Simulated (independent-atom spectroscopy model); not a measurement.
**Angle-resolved photoemission from 14 nm Bi₂Se₃ on SrTiO₃**

Model calculation of the angle-resolved photoelectron peak ratio of a uniform film on a substrate, with effective attenuation lengths from TPP-2M inelastic mean free paths (nominal band gaps) corrected for elastic scattering by the single-scattering albedo, Dirac-Hartree-Slater cross sections, magic-angle geometry in the dipole approximation. Angles are from the surface normal. Film Bi₂Se₃ (6.47 g/cm³) on SrTiO₃ (5.12 g/cm³), photon energy 9251.7 eV, peaks Bi 3p3/2 (film) and Ti 1s (substrate).

Attenuation lengths: 8.56 nm for the film peak in the film, 6.28 nm for the substrate peak in the film and 5.83 nm in the substrate.

The ratio is R = R∞·[1 − exp(−d/(L_f cos θ))]/exp(−d/(L_s cos θ)), with L_f and L_s the first two lengths and R∞ = 1.347 the ratio of the bulk signals, which holds the third.

| emission angle (°) | film/substrate ratio |
| --- | --- |
| 0 | 10.1 |
| 10 | 10.5 |
| 20 | 11.9 |
| 30 | 15.0 |
| 40 | 21.8 |
| 45 | 28.5 |
| 50 | 39.9 |
| 55 | 62.0 |
